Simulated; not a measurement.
Relaxed-ion elastic tensor of BeS in space group P6_422 (No. 181; Be on 3c, S on 3d) in GPa (Voigt order), DFT-LDA with PAW potentials; density 2.67 g/cm³, 12.79 Å³ per atom.

```
 208  61.0  57.9   0.0   0.0   0.0
61.0   208  57.9   0.0   0.0   0.0
57.9  57.9   223   0.0   0.0   0.0
 0.0   0.0   0.0  71.9   0.0   0.0
 0.0   0.0   0.0   0.0  71.9   0.0
 0.0   0.0   0.0   0.0   0.0  73.3
```

Question: Is the crystal mechanically stable?

Answer: Yes: the smallest eigenvalue of C is 71.9 GPa.

Question: Work out the Voigt, Reuss and Hill averages.

Answer: K_V = 110, K_R = 110, K_H = 110; G_V = 74.2, G_R = 74.0, G_H = 74.1 GPa.

Question: Give Young's modulus, Poisson's ratio, Pugh's ratio and the universal anisotropy index.

Answer: E = 9KG/(3K + G) = 182 GPa; ν = 0.23; K/G = 1.49 (brittle by the Pugh limit of 1.75); A_U = 5G_V/G_R + K_V/K_R − 6 = 0.01.

Question: Estimate the sound speeds and the Debye temperature.

Answer: v_l = √((K + 4G/3)/ρ) = 8850 m/s, v_t = √(G/ρ) = 5270 m/s, mean 5840 m/s; Θ = (h/k)(3n/4πV)^(1/3) v_m = 743 K.

Question: How much does each axis shrink under pressure?

Answer: Linear compressibilities β_i = Σ_j S_ij (j = 1 to 3): x 3.1, y 3.1, z 2.9 per TPa.

The start of the workflow was typed in or built on a structure type; neither database checked (COD, Materials Project) lists it. COD files the formula under space group No. 216. Its standing as an ambient phase is unchecked. The cell was relaxed with LDA under the symmetry of its start; its stability against distortions is not shown here.

Potentials: the earlier of the program's two PAW sets. The files were generated under PBE; for other functionals the program regenerates the frozen cores, and for LDA and PBEsol the local potential too.
